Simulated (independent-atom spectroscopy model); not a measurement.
**LaS: calculated X-ray and electron spectroscopy data**

Density 5.696 g/cm³ (from a cell in the Crystallography Open Database); formula mass 171 g/mol; mass fractions La 81.2 %, S 18.8 %.

**Photon attenuation.** Computed as the mass-weighted sum of elemental attenuation coefficients from the Elam tables.

| hν (keV) | μ/ρ (cm²/g) | half-value layer (mm) | photo (%) | coherent (%) | incoherent (%) |
| --- | --- | --- | --- | --- | --- |
| 5 | 274.9 | 0.00443 | 98.4 | 1.6 | 0.0 |
| 10 | 169.2 | 0.00719 | 98.5 | 1.5 | 0.0 |
| 20 | 26.60 | 0.0458 | 95.2 | 4.5 | 0.4 |
| 30 | 8.947 | 0.136 | 91.1 | 7.7 | 1.2 |
| 117 | 1.283 | 0.948 | 85.4 | 5.9 | 8.7 |
| 122.1 | 1.152 | 1.06 | 84.3 | 6.1 | 9.6 |
| 150 | 0.6977 | 1.74 | 77.7 | 6.9 | 15.3 |
| 223 | 0.2973 | 4.09 | 59.5 | 7.9 | 32.6 |
| 661.7 | 0.07871 | 15.5 | 13.3 | 3.7 | 83.0 |
| 742 | 0.07251 | 16.8 | 11.1 | 3.2 | 85.7 |

**Electron-excited X-ray lines.** Simulated for a thin foil from relativistic binary-encounter-Bethe cross sections with tabulated yields, Coster-Kronig feeding and branching; no absorption or detector response. Only a fixed set of main lines is modelled (Kα, Kβ; from Sc Lℓ, Lη, Lα, Lβ1-4,6,15, Lγ1-3; from Gd Mα and Mβ, which are rough), and Siegbahn partners within 80 eV are merged at their weighted mean. Lines under 0.5 % are left out.

Conditions: 200 keV beam, spectrum up to 20 keV.

```
energy (keV)  assignment  relative intensity
       2.307     S Kα1,2                99.8
       2.464     S Kβ1,3                 6.2
       4.121       La Lℓ                 3.9
       4.529       La Lη                 1.2
       4.649    La Lα1,2               100.0
       5.042      La Lβ1                44.3
       5.062      La Lβ4                 6.8
       5.143      La Lβ3                10.4
       5.212      La Lβ6                0.89
       5.384   La Lβ2,15                16.3
       5.792      La Lγ1                 7.4
       6.069    La Lγ2,3                 4.0
```

**X-ray fluorescence.** Calculated with the Sherman equation for a thick sample under monochromatic light: primary fluorescence only, ideal detector. Only a fixed set of main lines is modelled (Kα, Kβ; from Sc Lℓ, Lη, Lα, Lβ1-4,6,15, Lγ1-3; from Gd Mα and Mβ, which are rough), and Siegbahn partners within 80 eV are merged at their weighted mean. Lines under 1 keV or 0.3 % are left out.

Conditions: 59.54 keV photons, incidence 90°, take-off 30° from the surface.

```
energy (keV)  assignment  relative intensity  depth (μm)
       4.649    La Lα1,2                0.38         2.6
      33.034      La Kα2                53.3          82
      33.442      La Kα1               100.0          84
      37.720      La Kβ3                12.2         100
      37.801      La Kβ1                23.8         100
      38.728      La Kβ2                 8.1         110
```

The depth is the 1/e sampling depth of each line in this geometry.

**Photoelectron survey.** Peak areas are calculated for a homogeneous solid (computed cross sections, dipole angular factors, TPP-2M paths, tabulated binding energies of the elements, no chemical shifts). The TPP-2M gap parameter is set to 0, which shortens the paths if the solid is an insulator. At this photon energy non-dipole terms are ignored and TPP-2M is extrapolated. Listed are full shells bound by more than 14 eV, with kinetic energy above 150 eV and area above 1 % of the strongest (a doublet is listed only if both partners pass the cuts on binding and kinetic energy, and then whole if its stronger partner passes 1 %); Auger lines and the 2s levels of N, O and F are left out, and shallow levels are bands in real solids.

Conditions: photon energy 2984.3 eV, 90° between source and analyser.

Peaks as binding energy (eV) (assignment, relative intensity): 16.8 (La 5p3/2, 4.5), 19.3 (La 5p1/2, 2.4), 34.3 (La 5s, 2.7), 102.5 (La 4d5/2, 20.5), 105.3 (La 4d3/2, 14.7), 162.5 (S 2p3/2, 3.6), 163.6 (S 2p1/2, 1.8), 196.0 (La 4p3/2, 27.7), 205.8 (La 4p1/2, 14.4), 230.9 (S 2s, 11.2), 274.7 (La 4s, 13.3), 836.0 (La 3d5/2, 100.0), 853.0 (La 3d3/2, 70.8), 1128.0 (La 3p3/2, 94.2), 1209.0 (La 3p1/2, 46.4), 1362.0 (La 3s, 34.8), 2472.0 (S 1s, 52.2).
